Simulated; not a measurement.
AlN in space group P6_3mc (No. 186; Pearson symbol hP12) at seven volumes, DFT-r²SCAN with PAW potentials, shape and atoms relaxed at each. One row is withheld.

| V (Å³/atom) | P (GPa) | gap on the k-mesh (eV) |
|---|---|---|
| 9.485 | 23.78 | 4.54 |
| 9.798 | 14.67 | 4.51 |
| 10.110 | 6.81 | 4.48 |
| 10.423 | 0.01 | 4.44 |
| 10.736 | ? | ? |
| 11.048 | -10.95 | 4.33 |
| 11.361 | -15.35 | 4.08 |

### Question
Fit the shown pressures and predict the withheld one.

### Answer
P = (3/2)B₀(x^(7/2) − x^(5/2))[1 + (3/4)(B′ − 4)(x − 1)] with x = (V₀/V)^(2/3). Least squares on the six rows gives V₀ = 10.424 Å³/atom, B₀ = 210 GPa, B′ = 3.84. At V = 10.736, x = 0.9805 and P = -5.85 GPa. The run itself gave -5.87 GPa.

### Question
Do the same for the gap.

### Answer
A parabola in y = ln(V/V₀) gives E_g = 4.45 + (-2.3)y + (-16)y² eV; at y = 0.0295 that is 4.36 eV. The run gave 4.41 eV, so one smooth curve does not hold; the edges may move to other bands or points.

The cell is a constructed one: a structure type filled with these elements. Its sites differ from those of the usual phase in this space group: another stacking or structure type. The r²SCAN relaxation kept the symmetry of its start; phonons on a q-mesh show no instability.

Potentials: the later of the program's two PAW sets.
